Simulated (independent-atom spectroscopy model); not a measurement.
# LuAlB₄: ion backscattering

Material: LuAlB₄, density 6.948 g/cm³ (from a DFT-relaxed cell). Calculated for a thin film: kinematic factor at the mean atomic weight, Rutherford cross section in the laboratory frame with L'Ecuyer screening, area = atoms × cross section. Energy loss, isotope splitting and nuclear resonances are left out, resolution is ideal, and atoms about as light as the ion give no peak.

Input settings:

```yaml
task: "rbs"
elements: ["Lu", "Al", "B"]
counts: [1, 1, 4]
density: 6.948   # g/cm^3
ion: "He"
ion_energy: 2.3   # MeV
scattering_angle: 170   # deg
```

Conditions: 2.3 MeV ⁴He ions, scattering angle 170°.

```tsv
energy (keV)	assignment	relative intensity	kinematic factor	cross section (b/sr)
491	B	1.5	0.2136	0.0186
1271	Al	3.2	0.5525	0.161
2100	Lu	100.0	0.9132	4.95
```
